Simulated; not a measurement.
A relaxed structure of Co. Method: PBEsol (plane waves to 420 eV, PAW, scalar-relativistic).

```xyz
4
Lattice="3.5290 0.0000 0.0000 -1.7645 3.0562 0.0000 0.0000 0.0000 4.5966" Properties=species:S:1:pos:R:3 pbc="T T T"
Co     1.7645     1.0187     1.1492
Co     0.0000     2.0375     3.4475
Co     0.0000     0.0000     0.0000
Co     0.0000     0.0000     2.2983
```

Task: Determine the symmetry and give the standard cell with its independent sites.

Result: Space group P6₃/mmc (No. 194); a = 3.529 Å, b = 3.529 Å, c = 4.597 Å, α = 90.00°, β = 90.00°, γ = 120.00°

```csv
atom,site,symmetry,x,y,z
Co,2d,-6m2,0.6667,0.3333,0.2500
Co,2a,-3m.,0.0000,0.0000,0.0000
```

Task: Give the shortest distances between elements (the closest pairs, up to four, under 3.6 Å).

Result: Co–Co 2.30 Å.

The volume per atom is 12.39 Å³ and the band gap comes out as no gap (metallic). The density of states at the Fermi level is about 1.2 states/eV/atom (0.05 eV Fermi–Dirac broadening, 15×15×10 k-mesh) and the magnetic moment comes out as net 1.80 μB/atom, ferromagnetic.

Spin state reached: ferromagnetic (net 1.80 μB/atom), from parallel starting moments; other spin orders were not run from this start.

The run could not lose the symmetry of its start, so the end can be a saddle point.

All atoms sit on sites fixed by symmetry, so only the cell could relax.

The relaxed structure here is a generated cell of Co: the first start was made by a random draw of sites in a space group, and the end was not matched to a known phase here, so it may be hypothetical. A known form of Co has the same space group; whether the sites agree was not checked.
